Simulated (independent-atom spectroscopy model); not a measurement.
Peak areas are calculated for a homogeneous solid (computed cross sections, dipole angular factors, TPP-2M paths, tabulated binding energies of the elements, no chemical shifts). The TPP-2M gap parameter is set to 0, which shortens the paths if the solid is an insulator. At this photon energy non-dipole terms are ignored and TPP-2M is extrapolated. Listed are full shells bound by more than 14 eV, with kinetic energy above 150 eV and area above 1 % of the strongest (a doublet is listed only if both partners pass the cuts on binding and kinetic energy, and then whole if its stronger partner passes 1 %); Auger lines and the 2s levels of N, O and F are left out, and shallow levels are bands in real solids. Conditions: photon energy 5414.7 eV, 54.7° between source and analyser; density 8.865 g/cm³.

**Question.** Every element of the compound shows at least one peak. Which elements are present, and in what ratio?

```csv
binding energy (eV),relative intensity
22.6,1.4
28.7,0.79
63.9,8.5
109.8,4.0
150.5,11.4
284.1,10.1
322.4,5.6
396.0,5.1
405.2,10.8
411.9,7.7
618.4,29.9
652.6,16.5
772.0,18.1
1241.1,30.8
1276.9,22.3
1611.0,36.8
1768.0,19.4
1968.0,14.8
3538.0,100.0
3727.0,51.3
4018.0,32.8
```

In this model the signal per atom, relative to the largest, is 0.736 for the peak at 1611.0, 1.00 for the peak at 3538.0.

**Answer.** TbCd₂. Assignments: 22.6 Tb 5p3/2, 28.7 Tb 5p1/2, 63.9 Cd 4p, 109.8 Cd 4s, 150.5 Tb 4d, 284.1 Tb 4p3/2, 322.4 Tb 4p1/2, 396.0 Tb 4s, 405.2 Cd 3d5/2, 411.9 Cd 3d3/2, 618.4 Cd 3p3/2, 652.6 Cd 3p1/2, 772.0 Cd 3s, 1241.1 Tb 3d5/2, 1276.9 Tb 3d3/2, 1611.0 Tb 3p3/2, 1768.0 Tb 3p1/2, 1968.0 Tb 3s, 3538.0 Cd 2p3/2, 3727.0 Cd 2p1/2, 4018.0 Cd 2s. Intensity over signal per atom gives Tb 36.8/0.736 ≈ 50, Cd 100.0/1.00 ≈ 100, in the ratio 1 : 2.
